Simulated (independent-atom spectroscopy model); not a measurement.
# X-ray reflectivity of GaP / GaAs

Simulated: specular X-ray reflectivity by Parratt recursion with Névot-Croce roughness and Henke factors; no beam divergence or background; θ is the grazing angle of incidence, not 2θ. Photon energy 8047.8 eV; layers from the top.

```tsv
layer	density (g/cm³)	thickness (nm)	roughness of its top (nm)
GaP	3.85	3	0.39
GaAs	5.32	substrate	0.98
```

```tsv
θ (°)	log₁₀ R
0.1	-0.01
0.15	-0.01
0.2	-0.02
0.25	-0.04
0.3	-0.11
0.35	-0.98
0.4	-1.48
0.45	-1.86
0.5	-2.17
0.55	-2.45
0.6	-2.70
0.65	-2.91
0.7	-3.08
0.75	-3.23
0.8	-3.34
0.85	-3.43
0.9	-3.51
0.95	-3.59
1	-3.66
1.05	-3.72
1.1	-3.79
1.15	-3.86
1.2	-3.94
1.25	-4.01
1.3	-4.09
1.35	-4.17
1.4	-4.25
1.45	-4.34
1.5	-4.42
1.55	-4.51
1.6	-4.59
1.65	-4.68
1.7	-4.76
1.75	-4.84
1.8	-4.92
1.85	-5.00
1.9	-5.07
1.95	-5.14
2	-5.22
2.05	-5.29
2.1	-5.36
2.15	-5.43
2.2	-5.50
2.25	-5.56
2.3	-5.63
2.35	-5.70
2.4	-5.77
2.45	-5.83
2.5	-5.90
2.55	-5.97
2.6	-6.04
2.65	-6.11
2.7	-6.17
2.75	-6.24
2.8	-6.31
2.85	-6.38
2.9	-6.45
2.95	-6.52
3	-6.59
3.05	-6.66
```

The reflectivity stays below one half from 0.35° on. Away from its ends the grid shows no minima deeper than 0.02 in log₁₀ R, and log₁₀ R is -6.7 at 3.05°.
